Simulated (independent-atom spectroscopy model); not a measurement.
k-ratios are calculated against notional pure-element standards by Monte Carlo with 8000 tracks; absorption is included, secondary fluorescence is not, and H to Be give no line.

**Question.** At 25 keV and take-off angle 40° a compound of density 5.06 g/cm³ gives the k-ratios Mo Lα 0.605, S Kα 0.385. It holds only these elements. What is its simplest formula?

**Answer.** The composition follows by iterating the matrix correction: MoS₂, with mass fractions Mo 59.9 %, S 40.1 %. The matrix corrections, mass fraction over k-ratio, are Mo 0.99, S 1.04; the escaping fractions of the generated X-rays are Mo 0.74, S 0.74.

Run: 1.1 s of CPU time on 1 thread of Intel(R) Xeon(R) Processor @ 2.60GHz (shared host), peak memory 0.87 GiB. The time includes the standards where they had not yet been cached.
